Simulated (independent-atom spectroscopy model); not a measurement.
## X-ray reflectivity of ZnO / Al₂O₃

Simulated: specular X-ray reflectivity by Parratt recursion with Névot-Croce roughness and Henke factors; no beam divergence or background; θ is the grazing angle of incidence, not 2θ. Photon energy 8047.8 eV; layers from the top.

```tsv
layer	density (g/cm³)	thickness (nm)	roughness of its top (nm)
ZnO	5.57	14.9	0.66
Al₂O₃	3.95	substrate	0.47
```

```
θ (°)  log₁₀ R
  0.1    -0.01
 0.15    -0.01
  0.2    -0.01
 0.25    -0.02
  0.3    -0.12
 0.35    -0.49
  0.4    -1.22
 0.45    -1.80
  0.5    -1.74
 0.55    -1.84
  0.6    -2.16
 0.65    -2.61
  0.7    -2.80
 0.75    -2.71
  0.8    -2.73
 0.85    -2.93
  0.9    -3.30
 0.95    -3.61
    1    -3.54
 1.05    -3.44
  1.1    -3.52
 1.15    -3.78
  1.2    -4.18
 1.25    -4.36
  1.3    -4.18
 1.35    -4.11
  1.4    -4.23
 1.45    -4.55
  1.5    -5.01
 1.55    -5.04
  1.6    -4.81
 1.65    -4.76
  1.7    -4.92
 1.75    -5.31
  1.8    -5.87
 1.85    -5.70
  1.9    -5.42
 1.95    -5.40
    2    -5.60
 2.05    -6.09
  2.1    -6.82
 2.15    -6.34
  2.2    -6.05
 2.25    -6.05
  2.3    -6.30
 2.35    -6.91
  2.4    -7.99
 2.45    -6.97
  2.5    -6.68
 2.55    -6.71
```

The reflectivity stays below one half from 0.35° on. Away from its ends the grid shows 8 minima deeper than 0.02 in log₁₀ R, and log₁₀ R is -6.7 at 2.55°.
